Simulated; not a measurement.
Ba:
```
Ba
1.0
    0.00000     3.55897     3.57276
    2.52676     0.00000     3.57276
    2.52676     3.55897     0.00000
Ba
1
Cartesian
  2.52676   3.55897   3.57276
```

Relaxed with r²SCAN+D4. Special points in fractions of this cell's reciprocal vectors: Γ (0.000, 0.000, 0.000); Y (0.500, 0.000, 0.500); C0 (0.500, 0.249, 0.749); A0 (0.500, 0.751, 0.251); Z (0.500, 0.500, 0.000); B0 (0.998, 0.500, 0.498); D0 (0.002, 0.500, 0.502); T (0.000, 0.500, 0.500); G0 (0.002, 0.502, 0.500); H0 (0.998, 0.498, 0.500); L (0.500, 0.500, 0.500).

List the band energies nearest the Fermi level at these points for plane-wave PAW r²SCAN+D4.

In eV from the Fermi level; about four levels below and three above (degenerate sets whole), none deeper than 8.9 eV; points with the same levels are listed once.

```
k         below           above
--  -----------  --------------
Γ         -2.84  2.11 2.13 2.14
Y         -0.84  0.89 1.16 3.49
C0            –  0.56 0.56 0.58
Z         -0.85  0.89 1.14 3.52
B0  -0.58 -0.58  4.28 4.29 4.31
L         -0.84  0.90 1.14 3.49
```

Space group Fmmm (nearly bcc (W type)). The cell lies within 0.08 Å of space group Im-3m (bcc (W type)), so the lower symmetry may be a remainder of the relaxation. The r²SCAN+D4 relaxation kept the symmetry of its start. The pairwise dispersion correction was not fitted to metals. Scalar-relativistic: spin–orbit coupling is off unless named, which matters more the heavier the elements.

Potentials: the later of the program's two PAW sets.
